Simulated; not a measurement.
TaS2 (CdI2 type, P-3m1), the unnamed program at the r²SCAN+D4 level (PAW), all energies at zero smearing, with the estimated change up to a 700 eV cutoff added, with one set of potentials and settings (totals compare only within such a set). Cell of 3 atoms (1 Ta, 2 S): -11759.826 eV.

| element | reference phase | E (eV/atom) |
|---|---|---|
| Ta | Im-3m, 1 atoms in the cell | -9944.4200 |
| S | P2/c, 32 atoms in the cell | -905.9104 |

Formation energy per atom, worked out: (-11759.826 − 1×(-9944.4200) − 2×(-905.9104))/3 = -1.195 eV/atom (-115 kJ per mol of atoms), at 0 K, without zero-point energy or fitted corrections.

The r²SCAN+D4 relaxation kept the symmetry of its start; of distortions, only those at the zone centre were tested. No spin polarisation was allowed. The references are the lowest solids computed at this level, not always the standard phases. Spin–orbit coupling is left out wherever it is not named.

Potentials: the later of the program's two PAW sets.
